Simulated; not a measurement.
One crystal and one scan (energy against volume) at two levels, PBE (plane waves to 420 eV, PAW, scalar-relativistic) and r2SCAN (plane waves to 500 eV, PAW, scalar-relativistic), each from its own relaxed cell and on its own mesh.

The crystal is YRu2Si2 (space group I4/mmm); the cell is scaled evenly about its relaxed volume V₀.

The energy includes the smearing's −TS. YRu2Si2 is run without spin polarisation. YRu2Si2 was relaxed with its symmetry unable to fall. With the shape held, the modulus is that of even scaling; a crystal free to change shape is softer. Both scans cover V/V₀ from 0.940 to 1.060.

```csv
quantity,run 1,run 2
Lattice constant a (Å),4.178,4.165
Lattice constant c (Å),9.594,9.537
Relaxed volume (Å³/atom),16.75,16.55
Pressure at the smallest volume (GPa),10.8,11.5
Energy cost of the largest compression (meV/atom),32,34
Energy cost of the largest expansion (meV/atom),25,27
Bulk modulus at fixed cell shape B₀ (third-order Birch-Murnaghan fit) (GPa),151.1,160.6
Pressure for 5 % compression (fit) (GPa),8.8,9.3
```

Problem. Which run is which level?

Solution. Run 1 is PBE, run 2 is r2SCAN. PBE gives the higher value for: lattice constant a; lattice constant c; relaxed volume. PBE gives the lower value for: pressure at the smallest volume; bulk modulus at fixed cell shape B₀; pressure for 5 % compression.

(A scan under strain: stresses follow from slopes of the energy per volume, elastic moduli from its curvatures.)
